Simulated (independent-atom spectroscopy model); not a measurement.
# Li₂Si₂Ni₂O₇: ion backscattering

Material: Li₂Si₂Ni₂O₇, density 3.616 g/cm³ (from a DFT-relaxed cell). Calculated for a thin film: kinematic factor at the mean atomic weight, Rutherford cross section in the laboratory frame with L'Ecuyer screening, area = atoms × cross section. Energy loss, isotope splitting and nuclear resonances are left out, resolution is ideal, and atoms about as light as the ion give no peak.

Input settings:

```yaml
task: "rbs"
elements: ["Li", "Si", "Ni", "O"]
counts: [2, 2, 2, 7]
density: 3.616   # g/cm^3
ion: "He"
ion_energy: 2.0   # MeV
scattering_angle: 160   # deg
```

Conditions: 2 MeV ⁴He ions, scattering angle 160°.

```tsv
energy (keV)	assignment	relative intensity	kinematic factor	cross section (b/sr)
155	Li	0.54	0.0773	0.00575
742	O	25.6	0.3708	0.0780
1146	Si	24.3	0.5731	0.259
1534	Ni	100.0	0.7672	1.07
```
